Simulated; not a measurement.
AlGaAs2 in space group P-4m2 (No. 115; Ga on 1a, As on 2g, Al on 1c) under volume change, PBEsol (plane waves, PAW), shape and atoms relaxed at each volume.

```csv
V (Å³/atom),E − E(relaxed) (meV/atom),P (GPa),gap on the k-mesh (eV)
20.711,48.3,8.23,1.22
21.394,20.3,5.03,1.28
22.076,4.8,2.31,1.18
22.759,0.0,0.00,1.01
23.442,4.3,-1.96,0.83
24.125,16.3,-3.62,0.65
24.807,34.8,-5.02,0.47
```

Question: What does a third-order Birch–Murnaghan fit give for V₀, B₀ and B′?

Answer: V₀ = 22.76 Å³/atom, B₀ = 70.7 GPa, B′ = 4.4.

The start of the workflow was typed in or built on a structure type; neither database checked (COD, Materials Project) lists it. Its standing as an ambient phase is unchecked. The PBEsol relaxation kept the symmetry of its start; whether a distortion lowers the energy is not shown. Scalar-relativistic: spin–orbit coupling is off unless named, which matters more the heavier the elements.

Potentials: the later of the program's two PAW sets.
